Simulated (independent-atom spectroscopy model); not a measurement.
**X-ray fluorescence of SrNb₆O₁₆**

Material: SrNb₆O₁₆, density 4.822 g/cm³ (from a DFT-relaxed cell). Simulated primary fluorescence of a thick homogeneous sample (Sherman equation, xraylib cascade cross sections); no secondary enhancement or detector response. Only a fixed set of main lines is modelled (Kα, Kβ; from Sc Lℓ, Lη, Lα, Lβ1-4,6,15, Lγ1-3; from Gd Mα and Mβ, which are rough), and Siegbahn partners within 80 eV are merged at their weighted mean. Lines under 1 keV or 0.3 % are left out.

Input settings:

```yaml
task: "xrf"
elements: ["Sr", "Nb", "O"]
counts: [1, 6, 16]
density: 4.822   # g/cm^3
photon_energy: 12.0   # keV
incidence_angle: 60   # deg
take_off_angle: 40   # deg
```

Conditions: 12 keV photons, incidence 60°, take-off 40° from the surface.

```
energy (keV)  assignment  relative intensity  depth (μm)
       1.806    Sr Lα1,2                 7.8         1.2
       1.872      Sr Lβ1                 4.1         1.4
       1.902       Nb Lℓ                 3.7         1.4
       1.943    Sr Lβ3,4                 1.1         1.2
       1.996       Nb Lη                0.97         1.3
       2.166    Nb Lα1,2               100.0         1.4
       2.257      Nb Lβ1                36.9         1.5
       2.312      Nb Lβ6                0.72         1.6
       2.329    Nb Lβ3,4                19.6         1.6
       2.367   Nb Lβ2,15                 2.9         1.7
       2.462      Nb Lγ1                0.50        0.84
       2.664    Nb Lγ2,3                 1.4        0.79
```

The depth is the 1/e sampling depth of each line in this geometry.

No peak is listed for O: its lines are not excited, lie outside the range or fall under the cut.
